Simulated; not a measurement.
The relaxed structure here is a generated cell of PtSe2: the first start was made by placing the elements on the sites of a structure type, and the end was not matched to a known phase here, so it may be hypothetical. Known forms of PtSe2 include space group No. 164.

A relaxed structure of PtSe2. Method: PBEsol (plane waves to 420 eV, PAW, scalar-relativistic).

```
CELL_PARAMETERS angstrom
      5.94544     0.00000     0.00000
     -2.97272     5.14890     0.00000
      0.00000     0.00000     7.25732
ATOMIC_POSITIONS crystal
  Pt 0.50000 0.00000 0.00000
  Pt 0.50000 0.50000 0.33333
  Pt 0.00000 0.50000 0.66667
  Se 0.26748 0.53496 0.00000
  Se 0.73252 0.26748 0.33333
  Se 0.46504 0.73252 0.66667
  Se 0.73252 0.46504 0.00000
  Se 0.26748 0.73252 0.33333
  Se 0.53496 0.26748 0.66667
```

Determine the symmetry and give the standard cell with its independent sites.

Space group P6₂22 (No. 180); a = b = 5.945 Å, c = 7.257 Å, α = β = 90.00°, γ = 120.00°

```
atom  site  symmetry       x       y       z
----  ----  --------  ------  ------  ------
Pt      3c       222  0.5000  0.0000  0.0000
Se      6i       ..2  0.2675  0.5350  0.0000
```

Give the shortest distances between elements (the closest pairs, up to four, under 3.6 Å).

Pt–Se 2.39 Å; Se–Se 2.69 Å.

- Volume per atom: 24.68 Å³
- Density: 7.92 g/cm³
- Band gap: zero (metallic)
- Density of states at the Fermi level: about 0.30 states/eV/atom (0.05 eV Fermi–Dirac broadening, 9×9×7 k-mesh)

No spin polarisation in the result.

The run could not lower the symmetry of its start; a shaken copy of this end point relaxes with PBEsol to P-3m1 (No. 164), 0.69 eV/atom lower.
